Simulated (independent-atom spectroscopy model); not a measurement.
**Angle-resolved photoemission from 0.43 nm Au on SiO₂**

Simulated: angle-resolved photoelectron peak ratio of a uniform film on a substrate, with effective attenuation lengths from TPP-2M inelastic mean free paths (nominal band gaps) corrected for elastic scattering by the single-scattering albedo, Dirac-Hartree-Slater cross sections, magic-angle geometry in the dipole approximation. Angles are from the surface normal. Film Au (18.65 g/cm³) on SiO₂ (2.2 g/cm³), photon energy 1486.7 eV, peaks Au 4d5/2 (film) and O 1s (substrate).

Attenuation lengths: 1.06 nm for the film peak in the film, 0.919 nm for the substrate peak in the film and 2.59 nm in the substrate.

The ratio is R = R∞·[1 − exp(−d/(L_f cos θ))]/exp(−d/(L_s cos θ)), with L_f and L_s the first two lengths and R∞ = 2.133 the ratio of the bulk signals, which holds the third.

```
emission angle (°)  film/substrate ratio
                 0                  1.14
                10                  1.16
                20                  1.23
                30                  1.37
                40                  1.62
                45                  1.81
                50                  2.07
                55                  2.45
```
